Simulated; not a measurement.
**Question.** SrGa₂H₂ in space group P-3m1 (No. 164; Ga on 2d, H on 2d, Sr on 1a) is relaxed with PBEsol (plane waves, PAW). What lattice parameters of the conventional cell result?

**Answer.** a = 4.352 Å, c = 4.577 Å.

**Question.** Give the free coordinates with the occupied sites.

**Answer.** In one choice of origin and axes:

```tsv
atom	site	symmetry	x	y	z
Ga	2d	3m.	0.3333	0.6667	0.4656
H	2d	3m.	0.3333	0.6667	0.0956
Sr	1a	-3m.	0.0000	0.0000	0.0000
```

**Question.** Is it a metal or does it have a gap at this level?

**Answer.** No gap at this level.

The workflow started from an entry of the Crystallography Open Database (COD). Its standing as an ambient phase is unchecked. The PBEsol relaxation kept the symmetry of its start; of distortions, only those at the zone centre were tested. Scalar-relativistic: spin–orbit coupling is off unless named, which matters more the heavier the elements.

Potentials: the later of the program's two PAW sets.
